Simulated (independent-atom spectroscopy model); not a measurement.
# X-ray reflectivity of Au / Ag / Be / Zr / Si

Calculated: specular X-ray reflectivity by Parratt recursion with Névot-Croce roughness and Henke factors; no beam divergence or background; θ is the grazing angle of incidence, not 2θ. Photon energy 8047.8 eV; layers from the top.

| layer | density (g/cm³) | thickness (nm) | roughness of its top (nm) |
| --- | --- | --- | --- |
| Au | 19.3 | 52.4 | 0.92 |
| Ag | 9.05 | 45 | 0.37 |
| Be | 1.65 | 22.8 | 0.98 |
| Zr | 5.79 | 3.07 | 0.61 |
| Si | 2.33 | substrate | 0.59 |

(θ (°), log₁₀ R): (0.060, -0.01), (0.070, -0.01), (0.080, -0.01), (0.090, -0.02), (0.100, -0.02), (0.110, -0.02), (0.120, -0.02), (0.130, -0.02), (0.140, -0.03), (0.150, -0.03), (0.160, -0.03), (0.170, -0.03), (0.180, -0.03), (0.190, -0.04), (0.200, -0.04), (0.210, -0.04), (0.220, -0.04), (0.230, -0.05), (0.240, -0.05), (0.250, -0.05), (0.260, -0.05), (0.270, -0.06), (0.280, -0.06), (0.290, -0.06), (0.300, -0.06), (0.310, -0.07), (0.320, -0.07), (0.330, -0.07), (0.340, -0.08), (0.350, -0.08), (0.360, -0.09), (0.370, -0.09), (0.380, -0.09), (0.390, -0.10), (0.400, -0.10), (0.410, -0.11), (0.420, -0.12), (0.430, -0.12), (0.440, -0.13), (0.450, -0.14), (0.460, -0.15), (0.470, -0.16), (0.480, -0.17), (0.490, -0.18), (0.500, -0.20), (0.510, -0.22), (0.520, -0.25), (0.530, -0.28), (0.540, -0.33), (0.550, -0.39)

The reflectivity stays below one half from 0.54° on. Away from its ends the grid shows no minima deeper than 0.02 in log₁₀ R, and log₁₀ R is -0.4 at 0.55°. Above the critical angle this step would barely resolve the fastest fringes.
